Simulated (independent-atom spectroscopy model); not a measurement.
LiPH₂O₃: electron backscattering and penetration

Material: LiPH₂O₃, density 1.935 g/cm³ (from a DFT-relaxed cell). Monte Carlo simulation with 6000 electron tracks, free-atom Dirac elastic cross sections and the Joy-Luo stopping power; no straggling, secondaries or channelling.

Beam tilt 30° from the normal.

```csv
beam (keV),backscatter coefficient,mean exit energy / beam energy,depth holding 99 % of tracks (nm),median deposition depth (nm),radius holding 90 % of exits (nm)
3,0.15,0.59,160,60,110
7,0.14,0.60,690,250,470
10,0.14,0.61,1300,470,880
```

Run: 0.52 s of CPU time on 1 thread of Intel(R) Xeon(R) Processor @ 2.60GHz (shared host), peak memory 0.87 GiB.
